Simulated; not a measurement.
According to PBE (plane waves, PAW), HfO₂ in the orthorhombic phase (Pca2_1; Hf on 4a, O on 4a, O on 4a) relaxes to a = 5.294 Å, b = 5.070 Å, c = 5.102 Å. O on 4a has 3 nearest neighbours from 2.04 Å (trigonal planar). Its formation energy from the elements is -3.41 eV/atom, with no fitted shifts.

It is gapped at this level: 4.37 eV (indirect). Gap from PBE with spin–orbit coupling: 4.31 eV. Electrons at the band edge weigh 1.3, 1.9, 6.3 mₑ (principal values). The hole mass is 1.0, 2.0, 15 mₑ (principal values).

The bulk modulus is 191 GPa.

The PBE relaxation kept the symmetry of its start. The run is not spin-polarised. The references are the lowest solids computed at this level, not always the standard phases (solids in place of the gases). Scalar-relativistic: spin–orbit coupling is off unless named, which matters more the heavier the elements.

Potentials: the earlier of the program's two PAW sets.
